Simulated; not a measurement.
CaC2 (MoSi2 or CaC2 type, I4/mmm) under volume change, the unnamed program at the PBE level (PAW), shape and atoms relaxed at each volume.

| V (Å³/atom) | E − E(relaxed) (meV/atom) | P (GPa) | gap on the k-mesh (eV) |
|---|---|---|---|
| 14.671 | … | … | … |
| 15.154 | 10.8 | 3.78 | 1.11 |
| 15.638 | 2.6 | 1.74 | 1.24 |
| 16.122 | 0.0 | 0.00 | 1.37 |
| 16.605 | 2.3 | -1.48 | 1.48 |
| 17.089 | 8.7 | -2.72 | 1.59 |
| 17.573 | … | … | … |

**Question.** What belongs in the gaps?

**Answer.** 
- 14.671, E − E(relaxed) (meV/atom): 25.7
- 14.671, P (GPa): 6.19
- 14.671, gap on the k-mesh (eV): 0.96
- 17.573, E − E(relaxed) (meV/atom): 18.5
- 17.573, P (GPa): -3.78
- 17.573, gap on the k-mesh (eV): 1.69

**Question.** What does a third-order Birch–Murnaghan fit give for V₀, B₀ and B′?

**Answer.** V₀ = 16.12 Å³/atom, B₀ = 53.2 GPa, B′ = 4.5.

**Question.** How does the gap respond to pressure near equilibrium?

**Answer.** dE_g/d ln V ≈ 4.0 eV, so dE_g/dP = −(dE_g/d ln V)/B₀ ≈ -76 meV/GPa (for the gap sampled on this mesh).

The workflow started from a Materials Project entry. This tetragonal cell with C₂ dumbbells along c is the well-known room-temperature form of calcium carbide; other polymorphs exist and were not compared here. The PBE relaxation kept the symmetry of its start; its stability against distortions is not shown here.

Potentials: the later of the program's two PAW sets.
